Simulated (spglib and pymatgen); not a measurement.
```yaml
crystal:
  lattice:
    - [7.50164, -2.01757, 0.00000]
    - [7.50164, 2.01757, 0.00000]
    - [-0.76112, 0.00000, 10.12616]
  atoms:
    - { symbol: Te, position: [0.04044, 0.04044, 0.28838] }
    - { symbol: Te, position: [0.95956, 0.95956, 0.71162] }
    - { symbol: Te, position: [0.77794, 0.77794, 0.33333] }
    - { symbol: Te, position: [0.22206, 0.22206, 0.66667] }
    - { symbol: Te, position: [0.36835, 0.36835, 0.02819] }
    - { symbol: Te, position: [0.63165, 0.63165, 0.97181] }
    - { symbol: As, position: [0.62123, 0.62123, 0.43471] }
    - { symbol: As, position: [0.37877, 0.37877, 0.56529] }
    - { symbol: As, position: [0.20724, 0.20724, 0.14138] }
    - { symbol: As, position: [0.79276, 0.79276, 0.85862] }
```

### Question
Give the reciprocal lattice vectors (with 2π) and the volume of the Brillouin zone.

### Answer
rows in 1/Å:
```
 0.4188  -1.5571   0.0315
 0.4188   1.5571   0.0315
 0.0000   0.0000   0.6205
```

Zone volume 0.8092 Å⁻³.

### Question
Reduce the Γ-centred 10×10×4 Monkhorst–Pack mesh by symmetry and time reversal: how many points are left?

### Answer
117 of 400.

Structure: Materials Project mp-484, relaxed with DFT. (spglib and pymatgen; tolerance 0.01 Å.)
